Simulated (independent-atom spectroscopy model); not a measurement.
# X-ray reflectivity of SiO₂ / La₂O₃ / Nb / SrTiO₃

Model calculation of the specular X-ray reflectivity by Parratt recursion with Névot-Croce roughness and Henke factors; no beam divergence or background; θ is the grazing angle of incidence, not 2θ. Photon energy 10000 eV; layers from the top.

| layer | density (g/cm³) | thickness (nm) | roughness of its top (nm) |
| --- | --- | --- | --- |
| SiO₂ | 1.9 | 3.06 | 0.59 |
| La₂O₃ | 6.05 | 8.23 | 0.98 |
| Nb | 8.25 | 29 | 0.39 |
| SrTiO₃ | 5.12 | substrate | 0.68 |

```
θ (°)  log₁₀ R
 0.07    -0.01
 0.09    -0.02
 0.11    -0.03
 0.13    -0.03
 0.15    -0.04
 0.17    -0.05
 0.19    -0.06
 0.21    -0.08
 0.23    -0.10
 0.25    -0.14
 0.27    -0.21
 0.29    -0.36
 0.31    -0.83
 0.33    -1.95
 0.35    -2.57
 0.37    -1.38
 0.39    -1.65
 0.41    -2.17
 0.43    -1.67
 0.45    -1.74
 0.47    -2.33
 0.49    -2.70
 0.51    -2.30
 0.53    -2.35
 0.55    -2.80
 0.57    -4.04
 0.59    -3.69
 0.61    -3.09
 0.63    -2.97
 0.65    -3.15
 0.67    -3.79
 0.69    -5.07
 0.71    -3.71
 0.73    -3.50
 0.75    -3.58
 0.77    -3.76
 0.79    -4.07
 0.81    -5.27
 0.83    -4.26
 0.85    -3.60
```

The reflectivity stays below one half from 0.29° on. Away from its ends the grid shows 6 minima deeper than 0.02 in log₁₀ R, and log₁₀ R is -3.6 at 0.85°.
